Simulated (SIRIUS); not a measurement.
Input and output of a self-consistent single point for MoS2 (R3m, 3 atoms in the cell; from Materials Project mp-1434, changed as shown) (SIRIUS).

Method: SIRIUS with LDA (PW92), FP-LAPW (LAPW with two local orbitals a valence shell; core below -3 Ha), all-electron full potential with ZORA scalar-relativistic valence and Dirac core.

The change in words: volume scaled by 0.96. Reference geometry (R3m):
```
CELL_PARAMETERS angstrom
      1.59215     0.91923     6.48210
     -1.59215     0.91923     6.48210
      0.00000    -1.83846     6.48210
ATOMIC_POSITIONS crystal
  Mo 0.99978 0.99978 0.99978
  S  0.41294 0.41294 0.41294
  S  0.25330 0.25330 0.25330
```

Reference input (self-consistent single point, DFT, LDA (PW92), FP-LAPW (LAPW with two local orbitals a valence shell; core below -3 Ha), all-electron full potential with ZORA scalar-relativistic valence and Dirac core): parameters.ngridk = 10 10 10; basis = LAPW with two local orbitals a valence shell, core below -3 Ha; unit_cell.atom_type_rmt = {Mo: 2.36, S: 2.04} bohr; parameters.xc_functionals = [XC_LDA_X, XC_LDA_C_PW]; parameters.aw_cutoff = 7; parameters.pw_cutoff = 16 1/bohr; parameters.smearing = fermi_dirac; parameters.smearing_width = 0.00183747 Ha; parameters.electronic_structure_method = full_potential_lapwlo; parameters.lmax_apw = 8; parameters.lmax_rho = 8; parameters.lmax_pot = 8. This run's input differs from it in these lines:

```diff
@@ -36,7 +36,7 @@
     "lattice_vectors": [
-      [0.2363022185, 0.1364291152, 0.9620542101],
-      [-0.2363022185, 0.1364291152, 0.9620542101],
-      [0.0, -0.2728582303, 0.9620542101]
+      [0.2363022181, 0.1364291781, 0.9620542024],
+      [-0.2363022181, 0.1364291781, 0.9620542024],
+      [0.0, -0.2728582058, 0.9620542024]
     ],
-    "lattice_vectors_scale": 12.73254,
+    "lattice_vectors_scale": 12.560459,
     "atom_coordinate_units": "lattice",
```

Output (repeated stretches shortened):

```
[find] density tolerance         : 1e-06
[find] total energy tolerance    : 1e-07
[find] iter_solver_tol (initial) : 0.01
[find] iter_solver_tol (target)  : 1e-13
[find] num_dft_iter              : 100
Charges and magnetic moments
--------------------------------------------------------------------------------
atom      charge    core leakage
--------------------------------------------------------------------------------
   0   40.336085    0.000000e+00
   1   13.946021    0.000000e+00
   2   13.946101    0.000000e+00

total core leakage    : 0.00000000e+00
interstitial charge   : 5.771794
total charge          : 74.000000
   [... lines left out ...]
[find]    2   14.085999    2.086284e-04
[find] total core leakage    : 4.19379891e-04
[find] interstitial charge   : 5.903626
[find] total charge          : 73.999579
[find] Energy
[find] smearing (-TS)                 :      -0.00000001
[find] Total energy                   :   -4841.54407772 (Ha),   -9683.08815543 (Ry)
[find] Free energy (E-TS)             :   -4841.54407773 (Ha),   -9683.08815545 (Ry)
[find] band gap (eV)                  :       1.10495257
[find] Efermi                         :       0.27338479
[find] iteration : 15, RMS (target) : 7.3551e-07 (1.0000e-06) , energy difference (target) : -8.5493e-10 (1.0000e-07)
[find] converged after 16 SCF iterations!
Warning in function "check_num_electrons" at src/density/density.cpp:1179
wrong number of electrons
  obtained value : 73.9996
  target value : 74
  difference : 0.000420561
  total core leakage : 0.00041938
    atom class : 0, core leakage : 2.12565e-06
    atom class : 1, core leakage : 0.000208626
    atom class : 2, core leakage : 0.000208628
[find] Charges and magnetic moments
[find] atom      charge    core leakage
[find]    0   39.924159    2.125654e-06
[find]    1   14.085796    2.086258e-04
[find]    2   14.085999    2.086284e-04
[find] total core leakage    : 4.19379891e-04
[find] interstitial charge   : 5.903626
[find] total charge          : 73.999579
[find] Energy
[find] smearing (-TS)                 :      -0.00000001
   [... lines left out ...]
[find] Free energy (E-TS)             :   -4841.54407773 (Ha),   -9683.08815545 (Ry)
   [... lines left out ...]
[find] band gap (eV)                  :       1.10495257
[find] Efermi                         :       0.27338479
[ground_state] ==== total Forces in Ha/bohr =====
[ground_state] atom:    0, force:       0.0000000     -0.0000000     -0.0000221
[ground_state] atom:    1, force:       0.0000000      0.0000000      0.0083567
[ground_state] atom:    2, force:       0.0000000     -0.0000000     -0.0083348
```

The run converged in 16 iterations. Against the reference run the free energy falls by 10.2 meV/atom, the largest force goes from 0.271 to 0.430 eV/Å and the gap on the mesh goes from 1.119 to 1.105 eV.

The structure comes from a collection of computed structures, made at another level of theory; the collection holds predicted forms beside known ones. Values depend on the basis (sphere radii, cutoffs, local orbitals), which need not be converged.

Cost on one core: very roughly 90 core-seconds.

The gap that the log prints is read on the run's mesh, which can miss the band edges or a crossing.
